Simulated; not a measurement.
One stationary structure of Te₂Mo. Space group P-3m1 (No. 164). These are PBEsol (plane waves to 420 eV, PAW, scalar-relativistic) values and carry that method's errors.

Space group P-3m1 (No. 164); a = b = 3.289 Å, c = 15.009 Å, α = β = 90.00°, γ = 120.00°

| atom | site | symmetry | x | y | z |
|---|---|---|---|---|---|
| Te | 2d | 3m. | 0.3333 | 0.6667 | 0.4136 |
| Mo | 2d | 3m. | 0.3333 | 0.6667 | 0.0620 |
| Te | 2d | 3m. | 0.6667 | 0.3333 | 0.1949 |

Volume per atom: 23.44 Å³
Band gap: zero (metallic)
Density of states at the Fermi level: about 0.93 states/eV/atom (0.05 eV Fermi–Dirac broadening, 16×16×3 k-mesh)
Shortest distances: Mo–Mo 2.66 Å; Mo–Te 2.75 Å; Te–Te 3.22 Å
k-mesh: 16×16×3

Band energies at high-symmetry points (eV from the Fermi level; labels of this space group; no spin-orbit coupling), from −5 eV up to 3.7 eV:

| point | energies |
|---|---|
| Γ | -4.71 -3.04 -1.97 -1.97 -1.76 -1.76 -1.20 -0.06 -0.06 0.53 1.25 1.85 1.85 2.47 2.47 3.33 3.33 3.56 3.56 |
| M | -4.23 -3.63 -2.69 -2.37 -1.95 -1.48 -1.43 -1.18 -0.48 -0.37 0.35 0.87 1.40 1.73 1.77 2.16 3.17 |
| K | -4.89 -4.43 -4.43 -3.10 -3.08 -3.08 -2.82 -1.59 -1.59 -0.70 -0.35 -0.35 0.48 1.61 1.61 1.95 2.98 2.98 |
| A | -4.43 -2.26 -2.22 -1.97 -1.97 -1.76 -1.76 -0.06 -0.06 0.77 1.40 1.85 1.85 2.47 2.47 3.41 3.41 3.46 3.46 |
| L | -4.31 -3.36 -2.78 -2.37 -2.01 -1.93 -1.19 -1.10 -0.34 -0.33 0.41 0.78 1.42 1.65 1.85 2.14 3.00 |
| H | -4.81 -4.48 -4.48 -3.14 -2.99 -2.99 -2.81 -1.72 -1.72 -0.65 -0.28 -0.28 0.44 1.69 1.69 1.86 2.82 2.82 |

No spin polarisation in the result. A magnetic state may lie lower.

The run could not lose the symmetry of its start.

It was reached from a copy, with one Mo and one Te atom exchanged, of a P6₃/mmc (No. 194) cell (AFLOW prototype AB2_hP6_194_c_f (C7, as in MoS2)), against which it lies +0.53 eV/atom.

The first start was generated by placing the elements on the sites of a structure type. Materials Project lists a structure of Te2Mo in the same space group, P-3m1 (No. 164); the sites were not compared with it, nor with measured phases. Known forms of Te2Mo include space group No. 194.
